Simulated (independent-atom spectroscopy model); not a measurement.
**CaZnSi₂O₆: photoelectron survey**

Material: CaZnSi₂O₆, density 3.694 g/cm³ (from a DFT-relaxed cell). Peak areas are calculated for a homogeneous solid (computed cross sections, dipole angular factors, TPP-2M paths, tabulated binding energies of the elements, no chemical shifts). The TPP-2M gap parameter is set to 0, which shortens the paths if the solid is an insulator. Listed are full shells bound by more than 14 eV, with kinetic energy above 150 eV and area above 1 % of the strongest (a doublet is listed only if both partners pass the cuts on binding and kinetic energy, and then whole if its stronger partner passes 1 %); Auger lines and the 2s levels of N, O and F are left out, and shallow levels are bands in real solids.

Input settings:

```yaml
task: "xps"
elements: ["Ca", "Zn", "Si", "O"]
counts: [1, 1, 2, 6]
density: 3.694   # g/cm^3
photon_energy: 1486.7   # eV
source_analyser_angle: 45   # deg
valence_electrons: 58
tpp_gap_parameter: 0.0   # eV
```

Conditions: photon energy 1486.7 eV, 45° between source and analyser.

Peaks as binding energy (eV) (assignment, relative intensity): 25.4 (Ca 3p, 4.5), 44.3 (Ca 3s, 2.8), 88.6 (Zn 3p3/2, 15.4), 91.4 (Zn 3p1/2, 8.0), 99.2 (Si 2p3/2, 9.5), 99.8 (Si 2p1/2, 4.9), 139.8 (Zn 3s, 7.8), 149.7 (Si 2s, 14.2), 346.2 (Ca 2p3/2, 23.9), 349.7 (Ca 2p1/2, 12.3), 438.4 (Ca 2s, 16.1), 532.0 (O 1s, 100.0), 1021.8 (Zn 2p3/2, 70.6), 1044.9 (Zn 2p1/2, 35.3), 1196.2 (Zn 2s, 14.8).
